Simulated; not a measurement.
# Computed properties of NiIrN2

NiIrN2:
```
NiIrN2
1.0
    1.49173     0.86125     5.75123
   -1.49173     0.86125     5.75123
    0.00000    -1.72250     5.75123
Ir Ni N
1 1 2
Direct
  0.50000   0.50000   0.50000
  0.00000   0.00000   0.00000
  0.89672   0.89672   0.89672
  0.10328   0.10328   0.10328
```

Space group R-3m (No. 166); conventional cell a = 2.9835 Å, b = 2.9835 Å, c = 17.2537 Å, α = 90.00°, β = 90.00°, γ = 120.00°.

Method: the unnamed program at the PBEsol level (PAW). Structure relaxed to zero pressure with the same functional. Other levels are named where they apply.

Cell and energy:

```json
{
  "volume_per_atom": "11.08 Å³",
  "density": "10.45 g/cm³",
  "Formation energy from the elements (no fitted shifts)": "0.62 eV/atom"
}
```

Electronic structure:

```json
{
  "electronic_character": "metallic (no gap)",
  "Density of states at the Fermi level": "1.0 states/eV per atom (mean over ±0.08 eV)"
}
```

Magnetism:

```json
{
 "magnetic_order": "non-magnetic (starting moments vanished)"
}
```

The start of the workflow was typed in or built on a structure type; neither database checked (COD, Materials Project) lists it. Its standing as an ambient phase is unchecked. The cell was relaxed with PBEsol under the symmetry of its start; whether a distortion lowers the energy is not shown. The workflow began spin-polarised and lost its moments. Its formation energy is positive at this level, so the cell may be metastable or incomplete. The references are the lowest solids computed at this level, not always the standard phases (solids in place of the gases). Scalar-relativistic: spin–orbit coupling is off unless named, which matters more the heavier the elements.

Potentials: the earlier of the program's two PAW sets. The files were generated under PBE; for other functionals the program regenerates the frozen cores, and for LDA and PBEsol the local potential too.
